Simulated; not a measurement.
**RaTe in the zincblende structure: what the numbers say**

Level of theory: DFT, r²SCAN, scalar-relativistic, no spin polarisation; plane waves to 600 eV with PAW datasets, Γ-centred 6×6×6 mesh, 0.05 eV Gaussian smearing; PAW files: the program's generated set soft_2.

This is a trial structure: the heavier alkaline earths' oxides and chalcogenides take the rock-salt structure.

The relaxed structure (symmetry read at 0.01 Å). The structure is cubic, space group F-43m (No. 216). The conventional cell has a = 8.037 Å, b = 8.037 Å, c = 8.037 Å, α = 90.00°, β = 90.00°, γ = 90.00°. Ra (site symmetry -43m) has 4 Te at 3.48 Å as nearest neighbours. Te (site symmetry -43m) is surrounded by 4 Ra at 3.48 Å. (Neighbours are counted to 15 % beyond the shortest distance.)

Results at this level of theory:

| Quantity | Value |
| --- | --- |
| Volume | 64.89 Å³/atom |
| Band gap | 2.46 eV |
| Smallest direct gap | 2.93 eV |
| Bader charges | Ra 1.47; Te -1.47 e |
| Formation energy from the elements (0 K, uncorrected) | -1.69 eV/atom |
| Bulk modulus (Birch–Murnaghan) | 18.2 GPa |
| Pressure derivative B0′ | 4.1 |
| Shear modulus (Hill) | 1.7 GPa |
| Young's modulus | 5.1 GPa |
| Poisson's ratio | 0.45 |
| Elastically stable | barely (least eigenvalue 1.2 GPa), so the shear moduli are uncertain |

Formal charges Ra²⁺, Te²⁻ balance and leave closed shells on every ion, so a band insulator is expected, and the gap is 2.46 eV.

It is indirect: 2.46 eV, against 2.93 eV for the smallest direct gap. Within 0.6 eV of the edges the projected states are 98 % Te 5p at the top of the valence band and 79 % Ra 7s at the bottom of the conduction band. The lowest excitation takes an electron from Te back to Ra, as in polar semiconductors.

Problem. How ionic is it?

Solution. Bader charges against formal ones: Ra +1.47 (+2), Te −1.47 (−2). The cations give up 73 % of the formal charge; Bader charges stay under formal ones because the anions' density reaches into the cations' basins.

Problem. How stiff is it, in energy terms?

Solution. B0·V0 = 18.2 GPa × 64.89 Å³ = 7.36 eV/atom sets the scale: near the minimum ΔE ≈ ½ B0 V0 x², with x = V/V0 − 1, and a pressure of 0.18 GPa squeezes the volume by about 1 %. At the ends of the curve: x = −4.0 % predicts 5.9 meV/atom and the run gives 6.3; x = +7.0 % predicts 18.0 meV/atom and the run gives 16.1. The lopsidedness is anharmonic: atoms resist being pushed together more than being pulled apart.

Problem. Which Debye temperature follows from the elastic moduli?

Solution. K = 18.2 GPa and G = 1.7 GPa (Hill). With a density of 4.525 g/cm³ (mean mass 176.8 u, 64.89 Å³/atom), K = 18.18 and G = 1.74 GPa from the unrounded constants, v_l = √((K + 4G/3)/ρ) = 2130 m/s and v_t = √(G/ρ) = 620 m/s. The mean [(1/v_l³ + 2/v_t³)/3]^(−1/3) is 710 m/s, and θ_D = (ħ/k_B)(6π²/V)^(1/3) v_m ≈ 52 K, with V the volume an atom.

Kohn–Sham gaps of semilocal functionals lie under measured ones, often by a third or more. These numbers lack spin–orbit coupling.

Wall-clock times with 2 atoms in the input, where recorded: r2SCAN single point (6 runs), 3.3 to 18 s each; r2SCAN elastic-constant run, 60 s. They ran on 2 threads of AMD EPYC 9R45 (Zen 5). Launch command: `dft run input.yaml --threads 2 --pin off --max-ram 3072MiB --backend cpu --events-out ev --progress --plain --runs-dir out`. Each time covers all that its run computed. The hosts were shared with other jobs. The program was a development build.
